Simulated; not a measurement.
Data:

MgAl$_{3}$N$_{3}$O:
Space group Pm (No. 6); a = 5.0402 Å, b = 3.1473 Å, c = 5.4824 Å, α = γ = 90.00°, β = 90.11°

```tsv
atom	site	symmetry	x	y	z
Mg	1a	m	0.4897	0.0000	0.3340
Al	1b	m	0.0151	0.5000	0.1543
O	1a	m	0.9055	0.0000	0.3340
N	1b	m	0.3701	0.5000	0.1510
Al	1b	m	0.4868	0.5000	0.8359
Al	1a	m	0.0075	0.0000	0.6778
N	1b	m	0.8726	0.5000	0.8311
N	1a	m	0.3725	0.0000	0.6819
```

This is the r²SCAN-relaxed structure.

All from DFT-r²SCAN with PAW potentials, unless another level is named. Estimate the Bader charges.

Mg +1.70, Al +2.49, O -1.78, N -2.48 to -2.44 e.

The start of the workflow was typed in or built on a structure type; neither database checked (COD, Materials Project) lists it. Whether it is the stable phase at ambient conditions was not checked. The r²SCAN relaxation kept the symmetry of its start; its stability against distortions is not shown here.

Potentials: the earlier of the program's two PAW sets. The files were generated under PBE; for other functionals the program regenerates the frozen cores, and for LDA and PBEsol the local potential too.
